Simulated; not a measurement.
YB$_{6}$, in the lowest among the structures calculated here: Pm-3m (No. 221), cP7; a = 4.076 Å, b = 4.076 Å, c = 4.076 Å, α = 90.00°, β = 90.00°, γ = 90.00°; Y 1a (0.000, 0.000, 0.000); B 6f (0.199, 0.500, 0.500). Calculation: PBEsol (plane waves to 420 eV, PAW, scalar-relativistic). Element references, the lowest calculated here: Y (R-3m, not the ambient form), B (R-3m).

Estimate the formation energy of this Pm-3m form of YB6 from the elements that PBEsol returns for this input.

-0.40 eV/atom.

Is it stable against the other phases calculated?

Yes: the most favourable decomposition, YB6 → 0.4 YB12 + 0.6 YB2 (YB12 Fm-3m, YB2 P6/mmm), costs 0.05 eV/atom.

Over what range of chemical potentials is YB6 stable among the phases calculated here? Give the corners of its window as Δμ = μ − μ(element).


```json
[
 {"in equilibrium with": "YB2", "Δμ(B) (eV)": "-0.2", "Δμ(Y) (eV)": "-1.4"},
 {"in equilibrium with": "YB12", "Δμ(B) (eV)": "-0.1", "Δμ(Y) (eV)": "-2.2"}
]
```

At every corner Σ nΔμ equals the formation energy, about -2.8 eV per formula unit, before the corners are rounded.

Hull of the energies calculated here, no anion corrections, zero temperature, no zero-point energy; an uncalculated phase could lie lower. The known tetraboride YB4, which lies between YB2 and YB6, was not calculated; it could lower the decomposition cost and narrow the window at its yttrium-rich end. Energies per atom are rounded to 0.01 eV, the corners to 0.1 eV. The compounds carry no spin polarisation.
